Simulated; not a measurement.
YN (rock salt, Fm-3m) at seven volumes, plane-wave PAW r²SCAN, scaled uniformly. One row is withheld.

```tsv
V (Å³/atom)	P (GPa)	gap on the k-mesh (eV)
13.348	?	?
13.788	11.93	0.47
14.228	5.50	0.53
14.668	0.00	0.58
15.108	-4.71	0.63
15.548	-8.75	0.67
15.988	-12.20	0.71
```

### Question
Fit the shown pressures and predict the withheld one.

### Answer
P = (3/2)B₀(x^(7/2) − x^(5/2))[1 + (3/4)(B′ − 4)(x − 1)] with x = (V₀/V)^(2/3). Least squares on the six rows gives V₀ = 14.668 Å³/atom, B₀ = 169 GPa, B′ = 4.18. At V = 13.348, x = 1.0649 and P = 19.42 GPa. The run itself gave 19.46 GPa.

### Question
Do the same for the gap.

### Answer
A parabola in y = ln(V/V₀) gives E_g = 0.58 + (1.7)y + (-2)y² eV; at y = -0.0943 that is 0.40 eV. The run gave 0.40 eV.

Symmetry was held in the r²SCAN relaxation. The run is not spin-polarised. Scalar-relativistic: spin–orbit coupling is off unless named, which matters more the heavier the elements.

Potentials: the later of the program's two PAW sets.
